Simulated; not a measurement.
Rb2PtCl6:
```
CELL_PARAMETERS angstrom
      0.00000     4.99359     4.99359
      4.99359     0.00000     4.99359
      4.99359     4.99359     0.00000
ATOMIC_POSITIONS crystal
  Rb 0.25000 0.25000 0.25000
  Rb 0.75000 0.75000 0.75000
  Pt 0.00000 0.00000 0.00000
  Cl 0.76617 0.23383 0.76617
  Cl 0.23383 0.76617 0.23383
  Cl 0.76617 0.23383 0.23383
  Cl 0.23383 0.76617 0.76617
  Cl 0.76617 0.76617 0.23383
  Cl 0.23383 0.23383 0.76617
```

Relaxed with r²SCAN. Special points in fractions of this cell's reciprocal vectors: Γ (0.000, 0.000, 0.000); X (0.500, 0.000, 0.500); U (0.625, 0.250, 0.625); K (0.375, 0.375, 0.750); L (0.500, 0.500, 0.500); W (0.500, 0.250, 0.750).

List the band energies nearest the valence-band maximum at these points for r²SCAN (plane waves, PAW).

In eV from the valence-band maximum; about four levels below and three above (degenerate sets whole), none deeper than 8.9 eV; points with the same levels are listed once.

```json
[
 {"k": "Γ", "below": "-0.47 -0.47 -0.47 -0.18 -0.18 -0.18", "above": "3.03 3.03 6.32"},
 {"k": "X", "below": "-0.64 -0.20 0.00 0.00", "above": "2.14 3.02 8.08"},
 {"k": "U", "below": "-0.41 -0.33 -0.06 -0.05", "above": "2.35 2.88 8.12"},
 {"k": "L", "below": "-0.43 -0.40 -0.24 -0.24", "above": "2.76 2.76 7.79"},
 {"k": "W", "below": "-0.48 -0.48 -0.21 -0.21 0.00", "above": "2.38 2.83 8.17"}
]
```

Space group Fm-3m. The first step of the workflow began from a Materials Project structure, measured or hypothetical; the Crystallography Open Database files this formula in space group No. 225, but the cells were not matched. Whether it is the stable phase at ambient conditions was not checked. Symmetry was held in the r²SCAN relaxation; its stability against distortions is not shown here. No spin polarisation was allowed. Spin–orbit coupling is left out wherever it is not named.

Potentials: the later of the program's two PAW sets.
